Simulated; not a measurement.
A run. Input:

Input:
```yaml
crystal:
  lattice:
    - [1.645521546, 0.9500423075, 5.2547219077]
    - [-1.645521546, 0.9500423075, 5.2547219077]
    - [0.0, -1.9000846151, 5.2547219077]
  atoms:
    - { symbol: Sn, position: [0.5, 0.5, 0.5] }
    - { symbol: Be, position: [0.0, 0.0, 0.0] }
    - { symbol: N, position: [0.9029853326, 0.9029853326, 0.9029853326] }
    - { symbol: N, position: [0.0970146674, 0.0970146674, 0.0970146674] }
kpoints:
  mp_grid: { grid: [7, 7, 7] }
hamiltonian:
  xc: hse06
  pseudopotentials: { paw: { folder: ./paw }, kind: paw }
scf:
  n_extra_bands: 6
  occupations: { method: fixed }
output:
  eigenvalues: true
  eigenstates:
    e_range: [-9.0, 10.0]
    kpoints:
      - [0.114583, 0.372396, 0.372396]  # VBM
      - [0.0, 0.0, 0.0]  # CBM
      - [0.0, 0.0, 0.0]  # GAMMA
      - [0.5, 0.5, 0.5]  # T
      - [0.5, 0.0, 0.0]  # L
      - [0.5, 0.0, 0.5]  # F
      - [0.3442292849, -0.3442292849, 0.0]  # S_0
      - [0.6557707151, 0.0, 0.3442292849]  # S_2
      - [0.5, -0.1884585697, 0.1884585697]  # H_0
      - [0.8115414303, 0.1884585697, 0.5]  # H_2
```

Output (shortened):

```
basis.fft_grid_basis auto: the FFT boxes are laid along the combinations [[1, 0, -1], [0, 1, -1], [0, 0, 1]] of the cell's own vectors, 3.291, 3.291 and 5.588 …
Pseudopotential: Sn, paw, valence charge 14
Pseudopotential: Be, paw, valence charge 2
Pseudopotential: N, paw, valence charge 5
Functional definition: HSE06
davidson cushion auto → on  (no smearing: the cushion is to keep the highest requested band from converging to the state above it …
Crystal: 4 atoms, lattice volume = 49.289 Å³
Basis set: ecut = 420 eV, 989 PW (Γ), FFT grids on a1−a3, a2−a3, a3
Bands: 19, of which v1, the nominal top of the filled ones, is band 13 counted from 1 (12 counted from 0)
Symmetry: 12 space group operations
Space group: R-3m (ITA 166), of the structure as read, at distance tolerance 3.7e-5 Å
k-points: 44 of 343
SCF iter   1: F=—  HF=-6887.675281 eV  |F-HF|=—  |Δ(HF+E_count)|=         —  Δρ=1.14e-1  dr2=7.94e0  ethr=1.00e-1  ⟨swp⟩=5.8  Hψ=2917  notcnv=0
preconditioner: auto → none
SCF iter   2: F=—  HF=-6885.909317 eV  |F-HF|=—  |Δ(HF+E_count)|=    1.77e0  Δρ=7.28e-2  dr2=1.93e0  ethr=3.05e-2  ⟨swp⟩=3.1  Hψ=2325  notcnv=0  defer=1
iter 3 solved again at ethr=5.94e-4 eV; its pass at ethr=7.44e-3 eV (dr2=1.54e-1 eV) is discarded
SCF iter   3: F=—  HF=-6885.416433 eV  |F-HF|=—  |Δ(HF+E_count)|=   4.93e-1  Δρ=2.13e-2  dr2=1.54e-1  ethr=5.94e-4  ⟨swp⟩=2.4  Hψ=3962  notcnv=0  defer=1
SCF iter   4: F=—  HF=-6885.407160 eV  |F-HF|=—  |Δ(HF+E_count)|=   9.27e-3  Δρ=4.36e-3  dr2=3.01e-2  ethr=5.91e-4  ⟨swp⟩=3.0  Hψ=2021  notcnv=0
SCF iter   5: F=—  HF=-6885.398739 eV  |F-HF|=—  |Δ(HF+E_count)|=   8.42e-3  Δρ=1.02e-3  dr2=3.40e-4  ethr=1.16e-4  ⟨swp⟩=3.1  Hψ=2190  notcnv=0
SCF iter   6: F=-6885.398836 eV  HF=-6885.398817 eV  |F-HF|=1.83e-5  |Δ(HF+E_count)|=   7.82e-5  Δρ=3.43e-4  dr2=3.22e-5  ethr=1.31e-6  ⟨swp⟩=4.0  Hψ=2478  notcnv=0
SCF 1 stopped early in 6 iterations: F = -6885.398836 eV  dr2 = 3.22e-5
Crystal: 4 atoms, lattice volume = 49.289 Å³
Exchange kernel: α = 0.2500, screened, ω = 0.2079 Å⁻¹, Wigner–Seitz truncation, v(0) = 1046.6592 eV·Å³, q-mesh 7×7×7, nearest image of the exchange supercell L …
Frozen-core exchange: fock
SCF iter   1: F=—  HF=-6889.459743 eV  |F-HF|=—  |Δ(HF+E_count)|=         —  Δρ=7.61e-3  dr2=1.79e-2  ethr=1.24e-6  ⟨swp⟩=8.2  Hψ=4619  notcnv=0
preconditioner: auto → none
SCF iter   2: F=—  HF=-6889.454413 eV  |F-HF|=—  |Δ(HF+E_count)|=   5.33e-3  Δρ=2.04e-3  dr2=2.51e-3  ethr=1.24e-6  ⟨swp⟩=4.1  Hψ=2886  notcnv=0
SCF iter   3: F=—  HF=-6889.464768 eV  |F-HF|=—  |Δ(HF+E_count)|=   1.04e-2  Δρ=8.93e-4  dr2=3.74e-4  ethr=1.24e-6  ⟨swp⟩=4.5  Hψ=3359  notcnv=0
SCF iter   4: F=—  HF=-6889.464665 eV  |F-HF|=—  |Δ(HF+E_count)|=   1.03e-4  Δρ=7.31e-5  dr2=1.91e-5  ethr=1.22e-6  ⟨swp⟩=2.0  Hψ=1848  notcnv=0
SCF iter   5: F=-6889.464782 eV  HF=-6889.464785 eV  |F-HF|=2.71e-6  |Δ(HF+E_count)|=   1.20e-4  Δρ=1.04e-4  dr2=5.34e-6  ethr=6.86e-9  ⟨swp⟩=5.6  Hψ=3667  notcnv=0  defer=11
SCF 2 stopped early in 5 iterations: F = -6889.464782 eV  dr2 = 5.34e-6
hybrid outer 1: dexx = +1.186e-2 eV, tail = 4.17e-5 eV
Crystal: 4 atoms, lattice volume = 49.289 Å³
Exchange kernel: α = 0.2500, screened, ω = 0.2079 Å⁻¹, Wigner–Seitz truncation, v(0) = 1046.6592 eV·Å³, q-mesh 7×7×7, nearest image of the exchange supercell L …
Frozen-core exchange: fock
SCF iter   1: F=—  HF=-6889.464443 eV  |F-HF|=—  |Δ(HF+E_count)|=         —  Δρ=3.92e-5  dr2=6.90e-7  ethr=8.02e-7  ⟨swp⟩=3.6  Hψ=2025  notcnv=0
preconditioner: auto → none
SCF iter   2: F=—  HF=-6889.464444 eV  |F-HF|=—  |Δ(HF+E_count)|=   9.44e-7  Δρ=2.08e-5  dr2=1.95e-7  ethr=2.15e-9  ⟨swp⟩=4.9  Hψ=3182  notcnv=0  defer=1
iter 3 solved again at ethr=2.41e-11 eV; its pass at ethr=6.63e-10 eV (dr2=6.27e-9 eV) is discarded
SCF iter   3: F=-6889.464444 eV  HF=-6889.464444 eV  |F-HF|=3.76e-9  |Δ(HF+E_count)|=   3.51e-8  Δρ=5.50e-6  dr2=7.75e-9  ethr=2.41e-11  ⟨swp⟩=3.1  Hψ=4057  notcnv=0
SCF 3 converged in 3 iterations: F = -6889.464444 eV  dr2 = 7.75e-9
hybrid outer 2: dexx = +7.232e-7 eV, tail = 3.55e-8 eV, Δε = 3.16e-3 eV (about 1.29e-4 eV left of the loop's levels)
NSCF: frozen V_eff on 10 k-points
hybrid SCF converged: 2 outer / 8 inner (+6 warm-up), last move |dexx| = 7.23e-7 eV, tail = 3.55e-8 eV
Stability not checked (fock_operator)
Free energy (F): -6889.464444 eV
Frozen-core exchange: fock
Harris-Foulkes:  -6889.464444 eV  (|F-HF|=3.76e-9)
Internal energy: -6889.464444 eV  (E = F + TS)
E sigma→0 (E₀):  -6889.464444 eV
Fermi energy:    7.718905 eV
--- Per-component energies (eV) ---
  E_band       = -120.505113
  E_kinetic    = 447.370430
  E_local      = -1838.595947  (includes V_loc(G=0)·N_el)
  E_nonlocal   = 216.213895
  E_hartree    = 861.249876
  E_xc         = -212.281008
  E_vxc        = -200.473097  (∫ρ·V_xc dr)
  E_exx        = -66.684854  (= α·E_x^exact, valence–valence)
  E_paw        = -4677.814247  (= ΣΔE_a)
  E_vpaw       = -334.152901  (= ΣTr[D̂ρ^β])
  E_aug_tail   = 0.002064  (compensation charges beyond the density's cutoff)
  E_ewald      = -1619.130669
  E_core_change = 0.206016  (= ΣΔE_core)
  E_smearing   =  0.000000  (= −TS)
  E_closure    =  0.000000  (closes the sum)
  Σ components = -6889.464444   (vs F -6889.464444, Δ=-1.82e-12)
  [band-id]    e_kinetic+e_local+e_nonlocal+2·e_hartree+e_vxc+2·e_exx+e_vpaw+e_augmentation_tail = -120.505513   (vs E_band -120.505113, Δ=-4.00e-4)
--- Band table (eV; the first three rows and the last of 44) ---
  k-point 0: bands = ["-14.4878", "-14.4878", "-14.4822", "-14.3068", "-14.3068", "-9.5022", "-7.1748", "1.1154", "5.5667", "6.5600", "6.5600", "7.5019", "7.5019", "10.1355", "13.3912", "16.4470", "17.9190", "17.9190", "20.7803"]
  k-point 1: bands = ["-14.5489", "-14.4579", "-14.4461", "-14.3295", "-14.3039", "-9.2372", "-6.9534", "1.2564", "4.8788", "5.6965", "6.2211", "6.6111", "7.3837", "11.5376", "14.1965", "14.9860", "18.2417", "18.8071", "19.4926"]
  k-point 2: bands = ["-14.6917", "-14.4170", "-14.4028", "-14.3348", "-14.2694", "-8.4907", "-6.4795", "1.2690", "2.8702", "5.2007", "5.5323", "5.7652", "7.1367", "12.2663", "13.3458", "15.7900", "18.2593", "18.5738", "19.1885"]
  k-point 43: bands = ["-14.5490", "-14.4581", "-14.4456", "-14.3294", "-14.3038", "-9.1841", "-7.0498", "1.5495", "4.3605", "5.6491", "6.2403", "6.5995", "7.3733", "12.8757", "13.3419", "15.7929", "17.5946", "18.6729", "19.3765"]
```

Cost: around 5 core-minutes (rough) on shared cores.

The points marked VBM and CBM come from a semilocal run.

The start of the workflow was typed in or built on a structure type; neither database checked (COD, Materials Project) lists it. Whether it is the stable phase at ambient conditions was not checked. The PBEsol relaxation kept the symmetry of its start; of distortions, only those at the zone centre were tested. Spin–orbit coupling is left out wherever it is not named.

Potentials: the earlier of the program's two PAW sets. The files were generated under PBE; for other functionals the program regenerates the frozen cores, and for LDA and PBEsol the local potential too.

The program is a plane-wave DFT code.
